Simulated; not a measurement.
Mo2CO2:
```
CELL_PARAMETERS angstrom
      2.91055     0.00000     0.00000
     -1.45528     2.52061     0.00000
      0.00000     0.00000    37.00000
ATOMIC_POSITIONS crystal
  O  0.33333 0.66667 0.43092
  Mo 0.66667 0.33333 0.46283
  C  0.00000 0.00000 0.50049
  Mo 0.33333 0.66667 0.53635
  O  0.00000 0.00000 0.56908
```
The layer is periodic in x and y and isolated along z.

Relaxed with PBE.

Task: All from plane-wave PAW PBE, unless another level is named. Give the electronic character.

Result: metallic.

Task: And the work function?

Result: 7.31 from the upper, 6.59 eV from the lower vacuum level.

Task: And the gap with spin–orbit coupling?

Result: none.

Space group P3m1 (M2XT2 MXene (mixed sites)-type). The layer was typed in or built on a layer type; whether it exists free-standing was not checked. Symmetry was held in the PBE relaxation; its stability against distortions is not shown here. The run is not spin-polarised. No Hubbard U is applied. Spin–orbit coupling is left out wherever it is not named.

Potentials: the later of the program's two PAW sets.
